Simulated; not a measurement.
## Mo, first-principles data

Mo:
```
CELL_PARAMETERS angstrom
      4.62191     0.00000     0.00000
     -2.31095     4.00269     0.00000
      0.00000     0.00000     2.53446
ATOMIC_POSITIONS crystal
  Mo 0.00000 0.00000 0.00000
  Mo 0.66667 0.33333 0.50000
  Mo 0.33333 0.66667 0.50000
```

Space group P6/mmm (No. 191); conventional cell a = b = 4.622 Å, c = 2.534 Å, α = β = 90.00°, γ = 120.00°.

Method: plane-wave PAW PBEsol. The cell and atoms are relaxed at this level. Other levels are named where they apply.

### Cell and energy

* **Volume per atom**: 15.63 Å³
* **Density**: 10.19 g/cm³

### Electronic structure

- Electronic character = metallic (no gap)
- Density of states at the Fermi level = 1.4 states/eV per atom (mean over ±0.08 eV)
- Gap with spin–orbit coupling = none (metallic)

### Mechanics

* **Bulk modulus (Birch–Murnaghan fit)**: 255 GPa
* **Pressure derivative B′**: 4.1
* **Elastic constants (relaxed ions, GPa)**: C11 = 343, C12 = 252, C13 = 140, C33 = 560, C44 = -44.0
* **Mechanical stability**: unstable (C has a negative eigenvalue)

### Phonons

- Highest zone-centre frequency: 203 cm⁻¹
- Zone-centre stability: unstable, softest mode 204i cm⁻¹

The start of the workflow was typed in or built on a structure type; neither database checked (COD, Materials Project) lists it. It is not the phase usual at ambient conditions (space group No. 229). The cell was relaxed with PBEsol under the symmetry of its start. No spin polarisation was allowed. As this level gives no gap, shear constants depend on the k-mesh and smearing (Fermi–Dirac, 0.1 eV here). As this level gives no gap, phonon frequencies hold no LO–TO term and depend on the k-mesh and smearing (Fermi–Dirac, 0.1 eV here). Axis ratios of metals converge slowly with the k-mesh, so a and c are less sure than the volume. Scalar-relativistic: spin–orbit coupling is off unless named, which matters more the heavier the elements.

Potentials: the earlier of the program's two PAW sets. The files were generated under PBE; for other functionals the program regenerates the frozen cores, and for LDA and PBEsol the local potential too.
